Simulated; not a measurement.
With the unnamed program at the PBEsol level (PAW), VO$_{2}$ in the rutile structure (P4_2/mnm) relaxes to a = 4.536 Å, c = 2.803 Å. V has 6 nearest neighbours from 1.90 Å (octahedral). Its formation energy from the elements is -231 kJ/mol-atom, with no fitted shifts.

Electronic character: metallic (no gap). The magnetic state found is ferromagnetic. The net moment is 0.33 μB per atom.

The bulk modulus is 2430 kbar. Bader charges are V +2.09, O -1.05 e.

This is a known high-temperature phase of the composition, computed here at zero pressure and temperature. Symmetry was held in the PBEsol relaxation; its stability against distortions is not shown here. Magnetic state: ferromagnetic, chosen from 5 collinear starts compared on coarse meshes (ties went to the first, and starts can fall back to one state), not a proven ground state. No Hubbard U is applied. The compound may be a true metal, but semilocal functionals without U, or a wrong spin order, can also close a gap. The references are the lowest solids computed at this level, not always the standard phases (solids in place of the gases).

Potentials: the later of the program's two PAW sets.
